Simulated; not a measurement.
BiSb2Se: competing structures

These are results of DFT PBE, scalar-relativistic, plane waves, PAW, not measurements. All cells share a 420 eV cutoff and Γ-centred k meshes spaced at most about 0.3 Å⁻¹ (about 0.25 or finer for metals, 2π included). No spin polarisation.

Energies over the elements count from the elements' standard structures at the same level, with no fitted energy shifts.

These are static total energies at zero pressure. Only the structures computed here compete, so a lower one can exist. The k mesh leaves some 4 meV/atom of noise in the energy of each metallic cell. Weakly bound directions are ill-defined at this level, which has no dispersion term (P4/mmm at 28.3 Å³/atom), and this can change margins and order among such cells. Spin–orbit coupling, which can matter for Bi and Sb, is left out. In P4/mmm at 30.1 Å³/atom, P4/mmm at 28.3 Å³/atom, P6/mmm at 29.0 Å³/atom, P6/mmm at 35.3 Å³/atom an odd number of electrons in the primitive cell allows no gap without spin; a larger cell or a magnetic state could open one. The reference form of Se is held partly by dispersion forces, which this level lacks.

Invented guesses were relaxed alike, and ends that match in structure were merged. ΔE counts from the first row. Coordination counts Sb or Se atoms around Bi (for each partner element, those within 1.25 times its shortest distance or 1.15 times the sum of covalent radii, where it is the nearest in units of that sum or under 1.3). The ends were matched against large subsets of the Crystallography Open Database and the Materials Project, so a missing match doesn't prove that a structure is unreported.

```
#            reached from  type and space group  atoms  Å³/atom  coordination  ΔE (meV/atom)  gap on mesh (eV)  in databases
1   AgSbTe2 type (P4/mmm)      P4/mmm (No. 123)      4     30.1          Bi 6              0              0.00      no match
2   CePd2Pt type (P4/mmm)      P4/mmm (No. 123)      4     28.3          Bi 4            146              0.00      no match
3             random cell      P6/mmm (No. 191)      4     29.0          Bi 2            154              0.00      no match
4  NiAuO2 type (P6_3/mmc)    P6_3/mmc (No. 194)      8     41.8          Bi 6            233              0.00      no match
5             random cell      P6/mmm (No. 191)      4     35.3          Bi 2            518              0.00      no match
```

The lowest: Space group P4/mmm (No. 123), tetragonal, a = 4.395 Å, c = 6.240 Å. Sb on its first site has 4 Se at 3.11 Å and 2 Bi at 3.12 Å; Sb on its second site has 4 Bi at 3.11 Å and 2 Se at 3.12 Å; around Bi lie 6 Sb at 3.11–3.12 Å; Se has 6 Sb at 3.11–3.12 Å. Its energy over the elements is +0.05 eV/atom. A positive value: parting into the elements would lower its energy. An observed structure of this formula, if there is one, may be missing.

```
CELL_PARAMETERS angstrom
4.39524 0.00000 0.00000
0.00000 4.39524 0.00000
0.00000 0.00000 6.23965
ATOMIC_POSITIONS crystal
Sb 0.50000 0.50000 0.50000
Sb 0.00000 0.00000 0.00000
Bi 0.50000 0.50000 0.00000
Se 0.00000 0.00000 0.50000
```

The second: Space group P4/mmm (No. 123), tetragonal, a = 4.289 Å, c = 6.163 Å. Sb is surrounded by 4 Sb at 3.03 Å; Bi has 4 Se at 3.03 Å; around Se lie 4 Bi at 3.03 Å. Counting Sb or Se atoms around Bi, the first has Bi 6 and the second has Bi 4. The second holds Sb–Sb nets (shortest 3.03 Å); in the first the shortest Sb–Sb distance is 4.40 Å. Cells relaxed within their symmetry can be saddle points.

Space group P4/mmm (No. 123). a = 4.289 Å, b = 4.289 Å, c = 6.163 Å, α = 90.00°, β = 90.00°, γ = 90.00°
```tsv
atom	site	symmetry	x	y	z
Sb	2e	mmm.	0.5000	0.0000	0.5000
Bi	1a	4/mmm	0.0000	0.0000	0.0000
Se	1c	4/mmm	0.5000	0.5000	0.0000
```

Some types were kept out of the candidates beforehand, so the set may lack a known form.
